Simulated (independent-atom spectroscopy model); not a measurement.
PrZn₁₁: neutron scattering length density

Material: PrZn₁₁, density 7.641 g/cm³ (from a DFT-relaxed cell). Computed from tabulated neutron scattering lengths and cross sections; absorption goes as the wavelength, and magnetic scattering is left out.

Input settings:

```yaml
task: "neutron"
elements: ["Pr", "Zn"]
counts: [1, 11]
density: 7.641   # g/cm^3
wavelength: 4.75   # A
hydrogen: "none present"
```

Wavelength 4.75 Å.

| Property | Result |
| --- | --- |
| Scattering length density | 3.59 × 10⁻⁶ Å⁻² |
| Critical q | 0.0134 Å⁻¹ |
| Absorption coefficient | 0.335 cm⁻¹ |
| Incoherent coefficient | 0.00461 cm⁻¹ |
| N × coherent cross section (no crystal structure) | 0.253 cm⁻¹ |
| 1/e length, absorption and incoherent | 29.4 mm |
| X-ray scattering length density at Cu Kα (rₑNΣf₁, Henke) | 55.7 × 10⁻⁶ Å⁻² |
